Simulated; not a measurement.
Ag$_{2}$F:
```yaml
crystal:
  lattice:
    - [3.04580, 0.00000, 0.00000]
    - [-1.52290, 2.63774, 0.00000]
    - [0.00000, 0.00000, 5.78982]
  atoms:
    - { symbol: Ag, position: [0.33333, 0.66667, 0.69193] }
    - { symbol: Ag, position: [0.66667, 0.33333, 0.30807] }
    - { symbol: F, position: [0.00000, 0.00000, 0.00000] }
```

Relaxed with PBE. Special points in fractions of this cell's reciprocal vectors: Γ (0.000, 0.000, 0.000); M (0.500, 0.000, 0.000); K (0.333, 0.333, 0.000); A (0.000, 0.000, 0.500); L (0.500, 0.000, 0.500); H (0.333, 0.333, 0.500).

Question: List the band energies nearest the Fermi level at these points for PBE in a plane-wave PAW code.

Answer: In eV from the Fermi level; about four levels below and three above (degenerate sets whole), none deeper than 8.9 eV; points with the same levels are listed once.

```tsv
k	below	above
Γ	-3.13 -3.13 -1.97 -1.97	3.31 3.68 15.37
M	-2.58 -2.50 -2.39 -1.94	1.57 2.67 6.26
K	-2.98 -2.23 -2.23 -1.53	4.33 4.33 4.72
A	-2.62 -2.62 -2.56 -2.56	0.16 7.96 10.74
L	-2.54 -2.49 -2.00 -1.76	2.07 2.65 5.62
H	-2.70 -2.57 -2.57 -2.21	4.00 4.00 5.42
```

Space group P-3m1 (anti-CdI2 type). The workflow started from a Materials Project entry (that database holds measured and hypothetical structures alike); the Crystallography Open Database files this formula in space group No. 164, but the cells were not matched. Its standing as an ambient phase is unchecked. The cell was relaxed with PBE under the symmetry of its start; of distortions, only those at the zone centre were tested. The run is not spin-polarised. With an odd number of electrons in the cell and no spin polarisation, the count alone makes it a metal. Scalar-relativistic: spin–orbit coupling is off unless named, which matters more the heavier the elements.

Potentials: the later of the program's two PAW sets.
